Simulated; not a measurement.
Here is the system:

NaBi:
```
CELL_PARAMETERS angstrom
      3.39078     0.00000     0.00000
      0.00000     3.39078     0.00000
      0.00000     0.00000     4.90682
ATOMIC_POSITIONS crystal
  Na 0.50000 0.50000 0.50000
  Bi 0.00000 0.00000 0.00000
```

This is the r²SCAN-relaxed structure.

### Question
All from DFT-r²SCAN with PAW potentials, unless another level is named. Give the formation energy from the elements (no fitted shifts).

### Answer
-0.39 eV/atom.

### Question
Predict the density of states at the Fermi level.

### Answer
0.33 states/eV per atom (mean over ±0.08 eV).

Space group P4/mmm (L1₀ or tetragonal B2). The workflow started from a Materials Project entry (that database holds measured and hypothetical structures alike); the Crystallography Open Database copy checked does not list it. With Na and Bi taken as one species the cell has the higher symmetry Fm-3m, so it may be an ordered model of a mixed-site phase. Whether it is the stable phase at ambient conditions was not checked. The r²SCAN relaxation kept the symmetry of its start; its stability against distortions is not shown here. The references are the lowest solids computed at this level, not always the standard phases. Spin–orbit coupling is left out wherever it is not named.

Potentials: the later of the program's two PAW sets.
